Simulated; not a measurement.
K₂O:
```
K2O
1.0
    0.00000     3.09150     3.09150
    3.09150     0.00000     3.09150
    3.09150     3.09150     0.00000
K O
2 1
Cartesian
  4.63725   4.63725   4.63725
  1.54575   1.54575   1.54575
  0.00000   0.00000   0.00000
```

Relaxed with LDA.

**Question.** Give the optical modes at the zone centre with their infrared and Raman activity from DFPT, LDA (plane waves, PAW).

**Answer.** Transverse frequencies, without the LO–TO term; a row sums one degenerate level.

```tsv
ω (cm⁻¹)	degeneracy	IR ((D/Å)²/amu)	Raman (Å⁴/amu)	activity	symmetry
164	3	0.00	2.2	Raman	T2g
234	3	21.09	0	IR	T1u
```

**Question.** How high does the top mode go among those that the LO–TO term moves?

**Answer.** 365 cm⁻¹ for q along x.

Space group Fm-3m (anti-fluorite). The cell was relaxed with LDA under the symmetry of its start; phonons on a q-mesh show no instability.

Potentials: the later of the program's two PAW sets.
